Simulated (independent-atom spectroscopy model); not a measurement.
## Simulated characterisation of CeTe

Density 6.958 g/cm³ (from a cell in the Crystallography Open Database); formula mass 268 g/mol; mass fractions Ce 52.3 %, Te 47.7 %.

**Photoelectron survey.** Simulated without chemical shifts from Dirac-Slater cross sections, dipole angular factors and TPP-2M paths; analyser transmission is flat. The TPP-2M gap parameter is set to 0, which shortens the paths if the solid is an insulator. At this photon energy non-dipole terms are ignored and TPP-2M is extrapolated. Listed are full shells bound by more than 14 eV, with kinetic energy above 150 eV and area above 1 % of the strongest (a doublet is listed only if both partners pass the cuts on binding and kinetic energy, and then whole if its stronger partner passes 1 %); Auger lines and the 2s levels of N, O and F are left out, and shallow levels are bands in real solids.

Conditions: photon energy 5414.7 eV, 60° between source and analyser.

| binding energy (eV) | assignment | relative intensity |
| --- | --- | --- |
| 17.0 | Ce 5p3/2 | 2.4 |
| 19.8 | Ce 5p1/2 | 1.4 |
| 37.8 | Ce 5s | 1.7 |
| 40.4 | Te 4d5/2 | 3.2 |
| 41.9 | Te 4d3/2 | 2.3 |
| 103.3 | Te 4p | 14.7 |
| 109.0 | Ce 4d | 13.1 |
| 169.4 | Te 4s | 6.3 |
| 206.5 | Ce 4p3/2 | 15.6 |
| 223.2 | Ce 4p1/2 | 8.6 |
| 291.0 | Ce 4s | 9.0 |
| 573.0 | Te 3d5/2 | 19.7 |
| 583.4 | Te 3d3/2 | 14.1 |
| 820.8 | Te 3p3/2 | 45.1 |
| 870.8 | Te 3p1/2 | 24.7 |
| 883.8 | Ce 3d5/2 | 37.0 |
| 902.4 | Ce 3d3/2 | 26.8 |
| 1006.0 | Te 3s | 25.1 |
| 1187.0 | Ce 3p3/2 | 62.9 |
| 1274.0 | Ce 3p1/2 | 34.0 |
| 1436.0 | Ce 3s | 30.1 |
| 4341.0 | Te 2p3/2 | 100.0 |
| 4612.0 | Te 2p1/2 | 44.7 |
| 4939.0 | Te 2s | 19.7 |

**X-ray optical constants.** With n = 1 − δ + iβ, δ and β are computed by summing Henke factors over the formula unit; they are rough near edges. The attenuation length counts photoabsorption alone, and no critical angle is given where β exceeds 0.3 δ.

```
hν (eV)          δ          β  attenuation length (μm)  critical angle (°)
  91.84  1.094e-02  4.317e-02                   0.0249                   –
  183.3  1.623e-02  2.546e-03                    0.211                10.3
  676.8  1.033e-03  9.484e-04                    0.154                   –
    835  5.798e-04  5.453e-04                    0.217                   –
 1486.7  4.537e-04  2.087e-04                    0.318                   –
   4270  5.336e-05  5.548e-06                     4.16               0.592
 5414.7  3.542e-05  6.155e-06                     2.96               0.482
  11700  8.690e-06  7.137e-07                     11.8               0.239
17479.3  3.867e-06  1.585e-07                     35.6               0.159
  24100  2.012e-06  4.716e-08                     86.8               0.115
```

The total electron density is 1.72 per Å³.

**Electron mean free paths.** Computed with TPP-2M (inelastic) and free-atom Dirac partial waves (elastic, transport); the effective attenuation length for overlayers is L = λ(1 − 0.738 ω) with albedo ω = λ/(λ + λ_tr). The TPP-2M gap parameter is set to 0, which shortens the paths if the solid is an insulator. Both formulas are extrapolated above 2 keV.

TPP-2M valence count per formula unit: 15; free-electron plasmon energy 18.0 eV.

| energy (eV) | inelastic λ (nm) | elastic (nm) | transport (nm) | albedo | attenuation length (nm) |
| --- | --- | --- | --- | --- | --- |
| 100 | 0.514 | 0.361 | 1.34 | 0.277 | 0.409 |
| 125 | 0.553 | 0.394 | 1.43 | 0.279 | 0.439 |
| 200 | 0.687 | 0.462 | 1.62 | 0.298 | 0.536 |
| 300 | 0.869 | 0.537 | 1.89 | 0.315 | 0.667 |
| 700 | 1.54 | 0.784 | 3.58 | 0.301 | 1.20 |
| 1200 | 2.31 | 1.03 | 6.38 | 0.266 | 1.86 |
| 8870 | 11.7 | 3.21 | 94.9 | 0.110 | 10.8 |
| 10000 | 13.0 | 3.45 | 113 | 0.103 | 12.0 |
